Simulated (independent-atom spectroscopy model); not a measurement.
# Electron backscattering and penetration of ZnO

Material: ZnO, density 5.61 g/cm³ (nominal value). Monte Carlo simulation with 6000 electron tracks, free-atom Dirac elastic cross sections and the Joy-Luo stopping power; no straggling, secondaries or channelling.

Input settings:

```yaml
task: "sem"
elements: ["Zn", "O"]
counts: [1, 1]
density: 5.61   # g/cm^3
beam_energy: [5, 7, 10]   # keV
tilt: 30   # deg
```

Beam tilt 30° from the normal.

```tsv
beam (keV)	backscatter coefficient	mean exit energy / beam energy	depth holding 99 % of tracks (nm)	median deposition depth (nm)	radius holding 90 % of exits (nm)
5	0.32	0.69	160	49	90
7	0.30	0.69	280	83	160
10	0.31	0.69	490	150	290
```

Run: 0.60 s of CPU time on 1 thread of Intel(R) Xeon(R) Processor @ 2.60GHz (shared host), peak memory 0.87 GiB.
